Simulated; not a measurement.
Task: Each is relaxed and computed with plane-wave PAW PBE. Which is the only metal?
A. GaSb, P6_222 (Ga on 3d, Sb on 3c)
B. BAs, P6_222 (B on 3d, As on 3c)
C. AlGa3As4, P-4m2 (Pearson symbol tP8)
D. AlGaAs2, P-4m2 (Pearson symbol tP8)

Result: A, GaSb, P6_222 (Ga on 3d, Sb on 3c). GaSb: metal; BAs: gap 0.48 eV (indirect); AlGaAs2: gap 0.90 eV (direct); AlGa3As4: gap 0.53 eV (direct). Typed or built starts, not in the databases checked: GaSb, P6_222 (Ga on 3d, Sb on 3c); BAs, P6_222 (B on 3d, As on 3c); AlGaAs2, P-4m2 (Pearson symbol tP8); AlGa3As4, P-4m2 (Pearson symbol tP8). Not the usual ambient phase: GaSb, P6_222 (Ga on 3d, Sb on 3c); BAs, P6_222 (B on 3d, As on 3c). All cells were relaxed under the symmetry of their starts (and spin orders); stability against distortions was not tested throughout. Scalar-relativistic: spin–orbit coupling is off unless named, which matters more the heavier the elements.

Potentials: the earlier of the program's two PAW sets.
